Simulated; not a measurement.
RaH2, relaxed from a ThH2-type start to space group Fm-3m (read at 0.02 Å)

The computed numbers are results of PBE, scalar-relativistic (no spin polarisation) in a plane-wave PAW code at 600 eV, Γ-centred 8×8×8 mesh, 0.05 eV Gaussian smearing; PAW files: the program's generated set soft_2.

```
Ra H
1.0
    -2.31758    2.31758    3.27369
     2.31758   -2.31758    3.27369
     2.31758    2.31758   -3.27369
Ra H
1 2
Direct
  0.00000 0.00000 0.00000
  0.75000 0.25000 0.50000
  0.25000 0.75000 0.50000
```

This is a trial structure made by placing the elements on a prototype's sites, so it needn't be the stable form.

The cell is relaxed to zero pressure at this level.

The cell has space group I4/mmm (read at 0.01 Å). In it the stress is -0.03, -0.03, 0.01, 0.00, 0.00, 0.00 GPa and the largest force component 0.000 eV/Å. Each change below starts from this cell, without further relaxation. Stress is in GPa, positive in compression, in the order xx, yy, zz, yz, xz, xy; energies are counted from the cell above.

Task: What happens when atom 2 (H) is moved by 0.02 Å along z?

Result: The energy changes by 0.3 meV per cell, and the force on it along the shift is -0.0281 eV/Å (−F/u = 1.41 eV/Å²). Stress: 0.04, -0.09, 0.01, 0.00, 0.00, 0.00.
```
atom  Fx (eV/Å)     Fy      Fz
 Ra1      0.000  0.000   0.017
  H2      0.000  0.000  -0.028
  H3      0.000  0.000   0.011
```

Task: One atom was moved along a Cartesian axis, and these forces appeared. Which atom, and about how far?
```tsv
atom	Fx (eV/Å)	Fy	Fz
Ra1	0.000	0.000	-0.213
H2	0.000	0.000	0.107
H3	0.000	0.000	0.107
```

Result: Atom 1 (Ra) is moved by 0.12 Å along z; the energy changes by 12.8 meV per cell.

Task: A single strain component, atoms carried along, gave the stress -0.19, -1.00, -0.27, 0.00, 0.00, 0.00. Which component, and about how large?

Result: An engineering strain of 2 % in yy; the energy changes by 4.6 meV per cell.

Task: A single strain component, atoms carried along, gave the stress -0.03, -0.02, 0.01, -0.22, 0.00, 0.00. Which component, and about how large?

Result: An engineering strain of 1 % in yz; the energy changes by 0.5 meV per cell.

Task: All atoms and the cell are disturbed at random:
```
CELL_PARAMETERS angstrom
-2.32061 2.28624 3.18980
2.40096 -2.33324 3.27995
2.33413 2.34676 -3.22307
ATOMIC_POSITIONS crystal
Ra 0.01136 0.00238 0.00896
H 0.73050 0.24478 0.47951
H 0.25815 0.75283 0.51153
```
Give the energy change, the stress and the forces.

Result: 25.4 meV per cell; stress -0.89, 0.24, 0.35, 0.80, -0.56, -0.09 GPa. The gap on the mesh goes from 1.63 eV to 1.62 eV.
```tsv
atom	Fx (eV/Å)	Fy	Fz
Ra1	0.006	-0.135	-0.071
H2	0.052	0.216	0.090
H3	-0.058	-0.080	-0.019
```

Task: All atoms and the cell are disturbed at random:
```
CELL_PARAMETERS angstrom
-2.32804 2.28678 3.22453
2.35392 -2.31494 3.26278
2.32631 2.31320 -3.24447
ATOMIC_POSITIONS crystal
Ra 0.93506 0.98245 0.91793
H 0.80180 0.29167 0.60404
H 0.26314 0.72588 0.47803
```
Give the energy change, the stress and the forces.

Result: 330.3 meV per cell; stress -0.58, 3.48, 2.52, -1.00, 0.99, -0.33 GPa. The gap on the mesh goes from 1.63 eV to 1.68 eV.
```
atom  Fx (eV/Å)      Fy      Fz
 Ra1      0.122   1.172  -0.206
  H2     -0.310  -0.832   0.490
  H3      0.187  -0.339  -0.284
```

Semilocal functionals underestimate band gaps, commonly by a third or more. Spin–orbit coupling, which matters for such heavy elements, is left out.

Timing: 7 timed runs behind this (PBE single point; inputs of 3 atoms) took 6.4 to 27 s of wall time each (median 13 s), on 2 threads of Arm Neoverse V1. Launch command: `dft run input.yaml --threads 2 --pin off --max-ram 3072MiB --backend cpu --events-out ev --progress --plain --runs-dir out`. The hosts were shared with other jobs. The program was a development build.
